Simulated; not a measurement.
Given:

MgTe:
```cif
data_MgTe
_chemical_formula_sum 'Mg1 Te1'
_space_group_name_H-M_alt 'P 1'
_space_group_IT_number 1
_cell_length_a 4.55303
_cell_length_b 4.55303
_cell_length_c 4.55303
_cell_angle_alpha 60.000
_cell_angle_beta 60.000
_cell_angle_gamma 60.000
loop_
_space_group_symop_operation_xyz
  'x, y, z'
loop_
_atom_site_label
_atom_site_type_symbol
_atom_site_fract_x
_atom_site_fract_y
_atom_site_fract_z
_atom_site_occupancy
Mg1 Mg 0.00000 0.00000 0.00000 1
Te1 Te 0.25000 0.25000 0.25000 1
```

This is the PBEsol-relaxed structure.

Task: All from PBEsol in a plane-wave PAW code, unless another level is named. Predict the electronic dielectric constant ε∞ (DFPT).

Result: 5.61.

Task: Next, the largest static χ(2) component?

Result: 32 pm/V.

Task: And the Born charges (a third of the trace)?

Result: Mg +1.91, Te -1.91 e.

Space group F-43m (zinc blende). The PBEsol relaxation kept the symmetry of its start. Scalar-relativistic: spin–orbit coupling is off unless named, which matters more the heavier the elements.

Potentials: the later of the program's two PAW sets.
